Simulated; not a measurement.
PbS at seven volumes, the unnamed program at the HSE06 level (PAW), shape and atoms relaxed at each. Up to 26.571 Å³/atom the crystal is rock salt (space group No. 225); the three larger cells relaxed into a polar rhombohedral distortion of it (R3m, No. 160). One row is withheld.

```
V (Å³/atom)  P (GPa)  gap on the k-mesh (eV)
-----------  -------  ----------------------
24.179             ?                       ?
24.976          4.05                    0.58
25.774          1.86                    0.73
26.571          0.00                    0.86
27.368         -1.17                    1.07
28.165         -2.03                    1.25
28.962         -2.50                    1.44
```

**Question.** Fit the shown pressures and predict the withheld one.

**Answer.** P = (3/2)B₀(x^(7/2) − x^(5/2))[1 + (3/4)(B′ − 4)(x − 1)] with x = (V₀/V)^(2/3). Least squares on the six rows gives V₀ = 26.600 Å³/atom, B₀ = 47.6 GPa, B′ = 10.28. At V = 24.179, x = 1.0657 and P = 7.20 GPa. The run itself gave 6.60 GPa. The fit spans two structures, so its B₀ and B′ are not those of rock salt alone.

**Question.** Do the same for the gap.

**Answer.** A parabola in y = ln(V/V₀) gives E_g = 0.89 + (5.6)y + (11)y² eV; at y = -0.0954 that is 0.46 eV. The run gave 0.42 eV. This fit, too, spans both structures.

Scalar-relativistic: spin–orbit coupling is off unless named, which matters more the heavier the elements.

Potentials: the later of the program's two PAW sets.
